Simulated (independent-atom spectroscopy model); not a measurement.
Calculated: angle-resolved photoelectron peak ratio of a uniform film on a substrate, with effective attenuation lengths from TPP-2M inelastic mean free paths (nominal band gaps) corrected for elastic scattering by the single-scattering albedo, Dirac-Hartree-Slater cross sections, magic-angle geometry in the dipole approximation. Angles are from the surface normal. Film MoSe₂ (6.19 g/cm³) on Al₂O₃ (3.95 g/cm³), photon energy 1486.7 eV, peaks Mo 3p3/2 (film) and O 1s (substrate).

Attenuation lengths: 1.72 nm for the film peak in the film, 1.54 nm for the substrate peak in the film and 2.06 nm in the substrate.

Task: The model is R = R∞·[1 − exp(−d/(L_f cos θ))]/exp(−d/(L_s cos θ)), with L_f and L_s the lengths of the film and substrate peaks in the film, and R∞ = 0.3619 the ratio of the two bulk signals. How thick is the film?

```csv
emission angle (°),film/substrate ratio
0,0.219
10,0.223
20,0.237
30,0.265
40,0.313
45,0.350
50,0.403
55,0.478
```

Result: d = 0.78 nm. At normal emission 1 − exp(−d/L_f) = 0.364 and exp(−d/L_s) = 0.602, which gives R ≈ 0.219.
